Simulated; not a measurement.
A starting guess for Be:

```yaml
crystal:
  lattice:
    - [0.00000, 1.59716, 1.59716]
    - [1.59716, 0.00000, 1.59716]
    - [1.59716, 1.59716, 0.00000]
  atoms:
    - { symbol: Be, position: [0.00000, 0.00000, 0.00000] }
```

What pressure does the unnamed program at the r²SCAN level (PAW) find here?

-3.6 GPa.

Cell and atoms are relaxed under the start's symmetry. What changes?

The volume shrinks by 3.0 % and the energy changes by -3 meV/atom; space group Fm-3m. Structure at the end of this first relaxation, on an 18×18×18 k-mesh:
```yaml
crystal:
  lattice:
    - [0.00000, 1.58090, 1.58090]
    - [1.58090, 0.00000, 1.58090]
    - [1.58090, 1.58090, 0.00000]
  atoms:
    - { symbol: Be, position: [0.00000, 0.00000, 0.00000] }
```

The start of the workflow was typed in or built on a structure type; neither database checked (COD, Materials Project) lists it. It is not the phase usual at ambient conditions (space group No. 194). Symmetry was held in the r²SCAN relaxation; whether a distortion lowers the energy is not shown.

Potentials: the later of the program's two PAW sets.
